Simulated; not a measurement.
## NMR crystallography of BAs with Zr replacing B: given against relaxed positions

Start: a supercell of BAs (zinc blende type, F-43m) built from a COD entry, with all atoms left at the host's positions.

```cif
data_ZrB26As27
_symmetry_space_group_name_H-M 'F-43m'
_symmetry_Int_Tables_number 216
_cell_length_a 14.3310
_cell_length_b 14.3310
_cell_length_c 14.3310
_cell_angle_alpha 90.000
_cell_angle_beta 90.000
_cell_angle_gamma 90.000
loop_
_atom_site_label
_atom_site_type_symbol
_atom_site_symmetry_multiplicity
_atom_site_Wyckoff_symbol
_atom_site_fract_x
_atom_site_fract_y
_atom_site_fract_z
Zr Zr 4 a 0.0000 0.0000 0.0000
B2 B 48 h 0.1667 0.0000 0.1667
B5 B 16 e 0.3333 0.8333 0.1667
B9 B 16 e 0.6667 0.6667 0.3333
B15 B 24 f 0.5000 0.6667 0.5000
As28 As 16 e 0.0833 0.9167 0.0833
As29 As 24 g 0.2500 0.9167 0.2500
As33 As 48 h 0.5833 0.7500 0.4167
As41 As 16 e 0.4167 0.5833 0.4167
As54 As 4 c 0.7500 0.2500 0.7500
```

One atom of each set is listed; the run and its k-mesh use a cell of 54 atoms with edges of 10.13, 10.13, 10.13 Å.

All values are calculated (DFT, PBE, plane waves and PAW, scalar-relativistic, 420 eV cutoff, Γ-centred 2×2×2 k-points, Fermi–Dirac smearing 0.01 eV, cell charge +1), not measured.

The largest force at the start is 13 eV/Å. Relaxing the ions at fixed cell moves them by 0.380 Å at most (atom 28, As) and 0.107 Å rms.

| site | moved (Å) | first shell before | first shell after | V_zz before (10²¹ V/m²) | η before |
| --- | --- | --- | --- | --- | --- |
| Zr | 0.000 | 4 As at 2.07 Å | 4 As at 2.45 Å | 0.00 | – |
| B2 | 0.059 | 4 As at 2.07 Å | 4 As at 2.03–2.06 Å | 0.52 | 0.14 |
| B5 | 0.008 | 4 As at 2.07 Å | 4 As at 2.06–2.08 Å | -0.047 | 0.00 |
| B9 | 0.001 | 4 As at 2.07 Å | 4 As at 2.07 Å | -0.065 | 0.00 |
| B15 | 0.004 | 4 As at 2.07 Å | 4 As at 2.06–2.07 Å | -0.036 | 0.66 |
| As28 | 0.380 | 1 Zr at 2.07 Å, 3 B at 2.07 Å | 3 B at 2.03 Å, 1 Zr at 2.45 Å | -19.18 | 0.00 |
| As29 | 0.011 | 4 B at 2.07 Å | 4 B at 2.03–2.08 Å | 2.94 | 0.12 |
| As33 | 0.011 | 4 B at 2.07 Å | 4 B at 2.06–2.07 Å | 1.10 | 0.85 |
| As41 | 0.003 | 4 B at 2.07 Å | 4 B at 2.06–2.07 Å | -0.13 | 0.00 |

Q: How do the gradients change?

A: 

| site | V_zz after | η after | change of V_zz |
| --- | --- | --- | --- |
| Zr | 0.00 | – | 0.00 |
| B2 | 0.36 | 0.24 | -0.16 |
| B5 | -0.093 | 0.00 | -0.05 |
| B9 | -0.021 | 0.00 | +0.04 |
| B15 | -0.041 | 0.29 | 0.00 |
| As28 | -16.71 | 0.00 | +2.47 |
| As29 | -1.28 | 0.24 | – |
| As33 | 1.46 | 0.86 | +0.36 |
| As41 | -0.13 | 0.00 | 0.00 |

The largest change of V_zz along a kept axis is on As28, from -19.18 to -16.71. In per cent, |V_zz| changes by -13 on As (all sites that start above 2, bar those whose gradient vanishes or changes sign or whose main axis turns by over 40°). On B2 V_xx and V_yy change places (or their axes turn by over 50°), so the two values of η hide a larger change. On As29 the largest principal value lies along another axis in the second run, so the two V_zz can't be compared directly. Other sites without a gradient aren't listed. The electronic state changes along with the positions (a gap opens), so the changes aren't those of geometry alone.

The defect repeats with the cell of 54 atoms, so it feels its images: sites between two images don't show the values beside a lone defect, and zeros or small values of η there can come from the images' arrangement. A uniform background compensates the cell's charge. Without spin–orbit coupling (the program notes it for Zr) the gradients can shift by some per cent, and by up to a factor of two, as the program warns.
Before: The run isn't spin-polarised, and a state with spin may lie lower. The defect cell has no gap above 0.1 eV on its mesh, so the values can hang on the smearing and the k-mesh. The cell keeps the host's lattice, where the PBE pressure is 12 GPa (in a charged cell this depends on the convention for the mean potential). The neighbours have not yet relaxed around the defect (largest force 13 eV/Å), so the values at and beside it are those of a strained start, not of the defect in a real crystal.
After: The relaxation keeps the site symmetry -43m of the start, so the impurity can't leave its site; a start off the site could end lower. With a gap of 0.6 eV on this mesh, small gradients can still move by 0.1 × 10²¹ V/m² or more as the k-mesh gets denser. The cell keeps the host's lattice, where the PBE pressure is 8 GPa (in a charged cell this depends on the convention for the mean potential).

Of two timed runs behind this (inputs of 54 atoms), the shorter needed 1.7 min of wall time and the longer 5.1 min, on one thread of Arm Neoverse V1. Launch command: `dft run input.yaml --threads 1 --pin off --max-ram 3072MiB --backend cpu --events-out ev --progress --plain --runs-dir out`. The machines were shared, and the program was a development build.
